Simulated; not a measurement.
**(O,Te) mixing in the structure of SrO**

Level of theory: DFT PBE, scalar-relativistic, plane waves, PAW. Run with 420 eV cutoff, 6×6×6 k-mesh, Gaussian smearing of 0.02 eV, no spin polarisation.

The relaxed crystal:

```
Sr O
1.0
     5.19490    0.00000    0.00000
     0.00000   -5.19490    0.00000
     0.00000    0.00000   -5.19490
Sr O
4 4
Direct
  0.50000 0.00000 0.00000
  0.00000 0.50000 0.00000
  0.00000 0.00000 0.50000
  0.50000 0.50000 0.50000
  0.00000 0.00000 0.00000
  0.50000 0.50000 0.00000
  0.50000 0.00000 0.50000
  0.00000 0.50000 0.50000
```

Te takes some of the 4 O sites (atoms counted from 1 in the order above); cell and atoms are relaxed within the symmetry of each ordered start. In these cells symmetry holds every atom in place, which can leave the energies too high. The mixing energy is per mixed site over the two end members in this structure and cell, which needn't be the stable phases, so a gain doesn't show that the mixture is stable. These are small ordered cells, not random alloys. Gaps are Kohn–Sham gaps over the whole zone.

Spin-orbit coupling is left out, which matters for the bands and energies of heavy elements.

| x(Te) | sites with Te | ΔH_mix (meV/site) | V (Å³/atom) | excess V (%) | space group | gap (eV) |
| --- | --- | --- | --- | --- | --- | --- |
| 0.000 | none | 0.0 | 17.52 | 0.00 | Fm-3m (225) | 3.33 |
| 0.250 | 6 | 1135.2 | 24.15 | 6.78 | Pm-3m (221) | 2.23 |
| 0.500 | 6 7 | 1140.1 | 29.61 | 6.82 | P4/mmm (123) | 1.47 |
| 0.750 | 6 7 8 | 687.0 | 34.21 | 4.25 | Pm-3m (221) | 1.38 |
| 1.000 | all | 0.0 | 37.91 | 0.00 | Fm-3m (225) | 1.78 |

Cost: 5 runs of about 6.5 core-minutes in all, on Intel Xeon Platinum 8375C (Ice Lake) (shared hosts).